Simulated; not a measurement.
The relaxed structure here is a generated cell of W2C: the first start was made by placing the elements on the sites of a structure type, and the end was not matched to a known phase here, so it may be hypothetical.

A relaxed structure of W$_{2}$C. Method: PBEsol (plane waves to 420 eV, PAW, scalar-relativistic).

```
CELL_PARAMETERS angstrom
      1.47421     0.85113     4.86949
     -1.47421     0.85113     4.86949
      0.00000    -1.70227     4.86949
ATOMIC_POSITIONS crystal
  C  0.50000 0.50000 0.50000
  W  0.25294 0.25294 0.25294
  W  0.74706 0.74706 0.74706
```

Find the space group and the Wyckoff positions (tolerance 0.01 Å).

Space group R-3m, hexagonal axes (No. 166); a = 2.948 Å, b = 2.948 Å, c = 14.608 Å, α = 90.00°, β = 90.00°, γ = 120.00°

```
atom  site  symmetry       x       y       z
----  ----  --------  ------  ------  ------
C       3b       -3m  0.0000  0.0000  0.5000
W       6c        3m  0.0000  0.0000  0.2529
```

Give the shortest distances between elements (the closest pairs, up to four, under 3.6 Å).

C–W 2.12 Å; W–W 2.90 Å; C–C 2.95 Å.

```yaml
volume_per_atom: 12.22 Å³
band_gap: no gap (metallic)
Density of states at the Fermi level: about 0.44 states/eV/atom (0.05 eV Fermi–Dirac broadening, 18×18×18 k-mesh)
```

No spin polarisation in the result.

It was reached from a disturbed copy of a P-3m1 (No. 164) cell (AFLOW prototype AB2_hP3_164_a_d (C6, as in CdI2)), against which it lies -0.02 eV/atom.
